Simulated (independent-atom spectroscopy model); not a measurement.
Ion backscattering of HoTlSe₂

Material: HoTlSe₂, density 7.597 g/cm³ (from a DFT-relaxed cell). Simulated ion backscattering from a thin film (Rutherford cross sections with L'Ecuyer screening, mean atomic weights, no energy loss or resonances); ideal resolution, and atoms about as light as the ion give no peak.

Conditions: 3 MeV ⁷Li ions, scattering angle 170°.

```tsv
energy (keV)	assignment	relative intensity	kinematic factor	cross section (b/sr)
2106	Se	35.2	0.7021	1.49
2534	Ho	68.6	0.8445	5.80
2618	Tl	100.0	0.8726	8.46
```
